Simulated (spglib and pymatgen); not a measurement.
**Sr3AsN: a form to analyse**

Space group Pm-3m (No. 221); a = 5.0957 Å, b = 5.0957 Å, c = 5.0957 Å, α = 90.00°, β = 90.00°, γ = 90.00°

| atom | site | symmetry | x | y | z |
|---|---|---|---|---|---|
| Sr | 3c | 4/mm.m | 0.0000 | 0.5000 | 0.5000 |
| As | 1a | m-3m | 0.0000 | 0.0000 | 0.0000 |
| N | 1b | m-3m | 0.5000 | 0.5000 | 0.5000 |

Problem. Which reflections appear in the electron diffraction pattern down [210]?

Solution. one of each Friedel pair, out to 0.96 1/Å (kinematic intensities, thin crystal, no double diffraction; above 0.5 % of the strongest):

```json
[
 {"hkl": "001", "g (1/Å)": "0.196", "d (Å)": "5.096", "I (%)": "4.9"},
 {"hkl": "002", "g (1/Å)": "0.392", "d (Å)": "2.548", "I (%)": "100"},
 {"hkl": "1 -2 0", "g (1/Å)": "0.439", "d (Å)": "2.279", "I (%)": "1.0"},
 {"hkl": "1 -2 2", "g (1/Å)": "0.589", "d (Å)": "1.699", "I (%)": "0.6"},
 {"hkl": "1 -2 -2", "g (1/Å)": "0.589", "d (Å)": "1.699", "I (%)": "0.6"},
 {"hkl": "003", "g (1/Å)": "0.589", "d (Å)": "1.699", "I (%)": "0.6"},
 {"hkl": "004", "g (1/Å)": "0.785", "d (Å)": "1.274", "I (%)": "24"},
 {"hkl": "2 -4 0", "g (1/Å)": "0.878", "d (Å)": "1.139", "I (%)": "18"},
 {"hkl": "2 -4 2", "g (1/Å)": "0.961", "d (Å)": "1.040", "I (%)": "14"},
 {"hkl": "2 -4 -2", "g (1/Å)": "0.961", "d (Å)": "1.040", "I (%)": "14"}
]
```

The structure is the DFT-relaxed one (GGA, GGA+U or r2SCAN) of Materials Project entry mp-1013555. Worked out with spglib and pymatgen to 0.01 Å.
